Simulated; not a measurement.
Theory: DFT PBE, scalar-relativistic, plane waves, PAW. No spin polarisation.

A search for Ga2Te2O relaxed 30 candidates briefly (structure types from databases with the species swapped, cells proposed by chemical analogy and random cells on Wyckoff sites, of up to 10 atoms) and refined the best few, then tested the leader with random kicks.

Energies over the elements count from the elements' standard structures at the same level (O₂ as a molecule), with no fitted energy shifts.

Question: Which structure came out lowest?

Answer: Space group P-1 (No. 2), triclinic, a = 4.140 Å, b = 4.170 Å, c = 20.729 Å, α = 89.5°, β = 89.4°, γ = 60.3°. Ga on its first site has 1 O at 1.79 Å and 3 Te at 2.68–2.71 Å; Ga on its second site is surrounded by 1 O at 1.79 Å and 3 Te at 2.68–2.71 Å; Te on its first site is surrounded by 3 Ga at 2.68–2.71 Å; Te on its second site has 3 Ga at 2.68–2.71 Å; O is surrounded by 2 Ga at 1.79 Å. It came from a cell proposed by chemical analogy (P6_3/mmc), after a further fall when its atoms were moved at random. Its energy over the elements is −0.731 eV/atom, and it has a gap of 1.46 eV on the mesh. Its phonons weren't computed. With its atoms moved at random it came back.

```xyz
10
Lattice="4.1405 0.0000 0.0000 2.0674 3.6218 0.0000 0.2266 0.0927 20.7276" Properties=species:S:1:pos:R:3 pbc="T T T"
Ga    4.3081    2.4022   17.2866
Ga    4.3091    2.3965   13.8024
Ga    2.1254    1.3181    6.9251
Ga    2.1263    1.3123    3.4410
Te    2.2404    1.2001   12.5898
Te    2.2393    1.2063   18.4991
Te    4.1951    2.5082    2.2285
Te    4.1941    2.5145    8.1377
O     4.3130    2.7960   15.5439
O     2.1215    0.9185    5.1836
```

It is the lowest that this search found, not a proven ground state; larger cells weren't tried, and a mixture of other phases may lie lower. Weakly bound directions are ill-defined at this level, which has no dispersion term. These runs have no spin–orbit coupling, which can matter for Te. Kohn–Sham gaps at this level usually fall short of measured ones. The missing spin–orbit coupling can work the other way here. The reference form of Te is held partly by dispersion forces, which this level lacks. The runs of the search kept here took about 180 CPU minutes on Intel(R) Xeon(R) Platinum 8488C (Sapphire Rapids), a shared host. Some types were kept out of the candidates beforehand, so the set may lack a known form.
